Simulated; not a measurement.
TaGeO$_{3}$:
```
TaGeO3
1.0
    4.07601     0.00000     0.00000
    0.00000     4.07601     0.00000
    0.00000     0.00000     3.93416
Ta Ge O
1 1 3
Direct
  0.50000   0.50000   0.52194
  0.00000   0.00000   0.20352
  0.00000   0.50000   0.47895
  0.50000   0.00000   0.47895
  0.50000   0.50000   0.00683
```

This is the r²SCAN-relaxed structure.

Task: All from r²SCAN (plane waves, PAW), unless another level is named. Predict the electronic character.

Result: metallic (no gap).

Task: And the formation energy from the elements (no fitted shifts)?

Result: -1.90 eV/atom.

Task: Give the density of states at the Fermi level.

Result: 0.37 states/eV per atom (mean over ±0.08 eV).

Space group P4mm. The start of the workflow was typed in or built on a structure type; neither database checked (COD, Materials Project) lists it. Whether it is the stable phase at ambient conditions was not checked. The r²SCAN relaxation kept the symmetry of its start; its stability against distortions is not shown here. No spin polarisation was allowed. With an odd number of electrons in the cell and no spin polarisation, the count alone makes it a metal. The references are the lowest solids computed at this level, not always the standard phases (solids in place of the gases). Spin–orbit coupling is left out wherever it is not named.

Potentials: the earlier of the program's two PAW sets. The files were generated under PBE; for other functionals the program regenerates the frozen cores, and for LDA and PBEsol the local potential too.
